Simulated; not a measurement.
Si (diamond, Fd-3m) at seven volumes, plane-wave PAW PBEsol, scaled uniformly. One row is withheld.

```json
[
 {"V (Å³/atom)": "18.248", "P (GPa)": "10.80", "gap on the k-mesh (eV)": "0.29"},
 {"V (Å³/atom)": "18.849", "P (GPa)": "6.62", "gap on the k-mesh (eV)": "0.35"},
 {"V (Å³/atom)": "19.451", "P (GPa)": "3.05", "gap on the k-mesh (eV)": "0.42"},
 {"V (Å³/atom)": "20.053", "P (GPa)": "0.00", "gap on the k-mesh (eV)": "0.47"},
 {"V (Å³/atom)": "20.654", "P (GPa)": "-2.61", "gap on the k-mesh (eV)": "0.53"},
 {"V (Å³/atom)": "21.256", "P (GPa)": "?", "gap on the k-mesh (eV)": "?"},
 {"V (Å³/atom)": "21.857", "P (GPa)": "-6.73", "gap on the k-mesh (eV)": "0.62"}
]
```

### Question
Fit the shown pressures and predict the withheld one.

### Answer
P = (3/2)B₀(x^(7/2) − x^(5/2))[1 + (3/4)(B′ − 4)(x − 1)] with x = (V₀/V)^(2/3). Least squares on the six rows gives V₀ = 20.053 Å³/atom, B₀ = 93.8 GPa, B′ = 4.24. At V = 21.256, x = 0.9619 and P = -4.83 GPa. The run itself gave -4.84 GPa.

### Question
Do the same for the gap.

### Answer
A parabola in y = ln(V/V₀) gives E_g = 0.47 + (1.8)y + (-1)y² eV; at y = 0.0583 the fit, before its coefficients are rounded, gives 0.58 eV. The run gave 0.58 eV.

The PBEsol relaxation kept the symmetry of its start.

Potentials: the earlier of the program's two PAW sets. The files were generated under PBE; for other functionals the program regenerates the frozen cores, and for LDA and PBEsol the local potential too.
